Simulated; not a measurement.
In PBEsol (plane waves, PAW), Mg₂BeN₂ in the tetragonal phase (I4/mmm; Mg on 4e, Be on 2a, N on 4e) relaxes to a = 3.112 Å, c = 10.981 Å. Mg has 5 nearest neighbours from 2.16 Å (square pyramidal); Be has 2 nearest neighbours from 1.53 Å (linear). Its formation energy from the elements is -0.82 eV/atom, with no fitted shifts.

It is gapped at this level: 0.94 eV (indirect). The valence maximum lies on the M–S line, 46 % of the way from M and the conduction minimum at Γ. HSE06 on the same cell gives 1.96 eV. The electron mass is 0.17, 0.17, 0.28 mₑ (principal values).

An equation-of-state fit gives a bulk modulus of 120 GPa. The relaxed-ion elastic constants in GPa are C11 = 270, C12 = 23.0, C13 = 40.6, C33 = 365, C44 = 30.6, C66 = 54.4. The elastic constants imply a Debye temperature near 735 K. Perturbation theory gives ε∞ = 5.59 (xx = yy), 5.90 (zz). Letting the ions move raises it to ε0 = 13.6 (xx = yy), 10.1 (zz). Born charges are Mg +2.02, Be +1.01, N -2.53 e. Without the LO–TO term the highest mode at Γ lies at 1257 cm^-1.

The start of the workflow was typed in or built on a structure type; neither database checked (COD, Materials Project) lists it. Its standing as an ambient phase is unchecked. The PBEsol relaxation kept the symmetry of its start; its stability against distortions is not shown here. The references are the lowest solids computed at this level, not always the standard phases (solids in place of the gases).

Potentials: the earlier of the program's two PAW sets. The files were generated under PBE; for other functionals the program regenerates the frozen cores, and for LDA and PBEsol the local potential too.
